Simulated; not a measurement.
Ti on an Al site in LuAl2Ni

All numbers are calculated (PBEsol, no spin polarisation, no spin-orbit coupling; PAW set soft_2, 420 eV, k-mesh 3×3×3), not measured.

The relaxed host crystal (no gap at this level of theory):

```
Al Lu Ni
1.0
     2.00065   -4.87271    0.00000
     2.00065    4.87271    0.00000
     0.00000    0.00000    6.77316
Al Lu Ni
4 2 2
Direct
  0.84873 0.15127 0.55314
  0.15127 0.84873 0.44686
  0.15127 0.84873 0.05314
  0.84873 0.15127 0.94686
  0.56423 0.43577 0.75000
  0.43577 0.56423 0.25000
  0.28571 0.71429 0.75000
  0.71429 0.28571 0.25000
```

Supercell of 24 atoms, rows of the matrix [[1,2,0],[2,1,0],[1,1,-1]] times the cell vectors; Ti on an Al site at (0.849, 0.151, 0.553) in fractions of the cell above. Atoms are relaxed at the host's cell, from a start shaken by 0.03 Å near the defect.

Distances from the Ti atom (Å), by shell of the perfect crystal:

```
shell      perfect crystal    relaxed, charge 0
 3 Ni  2.47 (2.44 to 2.48)  2.42 (2.38 to 2.44)
 1 Al                 2.67                 2.69
 2 Al                 2.87                 2.83
 2 Lu                 2.99                 3.05
```

```json
{"charge": "0", "gap of the cell on the mesh (eV)": "0.00"}
```

Formation energy of the neutral defect: 0.92 eV, taking atoms from and to the elements' standard states (no corrections for gases), so it belongs to those chemical potentials alone.

Relaxed cell at charge 0:

```
LuAl2Ni Ti_Al charge 0
1.0
     6.0019    4.8727    0.0000
     6.0019   -4.8727    0.0000
     4.0013    0.0000   -6.7732
Ti Al Lu Ni
1 11 6 6
Direct
  0.0085 0.6933 0.4459
  0.3351 0.0313 0.4452
  0.6710 0.3672 0.4461
  0.6722 0.9612 0.5524
  0.9960 0.2999 0.5535
  0.3316 0.6334 0.5527
  0.5337 0.8351 0.9460
  0.8663 0.1704 0.9463
  0.1995 0.5018 0.9448
  0.1376 0.8326 0.0486
  0.4682 0.1629 0.0520
  0.8004 0.4975 0.0512
  0.3548 0.4796 0.2463
  0.6848 0.8139 0.2493
  0.0208 0.1492 0.2479
  0.3177 0.1865 0.7423
  0.6407 0.5186 0.7528
  0.9816 0.8562 0.7511
  0.6310 0.2019 0.2507
  0.9655 0.5399 0.2487
  0.2933 0.8678 0.2506
  0.0337 0.4671 0.7467
  0.3696 0.7985 0.7491
  0.7022 0.1297 0.7511
```

Caveats: a metal with Cr, Mn, Fe, Co or Ni was run without spin, and may be magnetic; small supercell, so energies and levels can be off by tenths of an eV; one random start near the defect, so other minima are possible.

Wall time of the runs, where recorded: PBEsol single point (24 atoms), 6.7 s; PBEsol cell relaxation (8 atoms), 28 s; PBEsol relaxation (24 atoms), 68 s. They ran on 8 threads of Intel Xeon 6975P-C (Granite Rapids). Launch command: `dft run input.yaml --threads 8 --pin off --max-ram 14336MiB --backend cpu --events-out ev --progress --plain --runs-dir out`. Each time covers all that its run computed. The machines were shared, and the program was a development build.
